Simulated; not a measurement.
Data:

GaN:
```
CELL_PARAMETERS angstrom
      0.00000     2.10973     2.10973
      2.10973     0.00000     2.10973
      2.10973     2.10973     0.00000
ATOMIC_POSITIONS crystal
  Ga 0.00000 0.00000 0.00000
  N  0.50000 0.50000 0.50000
```

This is the PBEsol-relaxed structure.

**Question.** All from PBEsol (plane waves, PAW), unless another level is named. Estimate the electronic dielectric constant ε∞ (DFPT).

**Answer.** 8.22.

**Question.** Predict the Born charges (a third of the trace).

**Answer.** Ga +3.58, N -3.58 e.

Space group Fm-3m (rock salt). This is a known high-pressure phase of the composition, computed here at zero pressure and temperature. Symmetry was held in the PBEsol relaxation; its stability against distortions is not shown here. Spin–orbit coupling is left out wherever it is not named.

Potentials: the later of the program's two PAW sets.
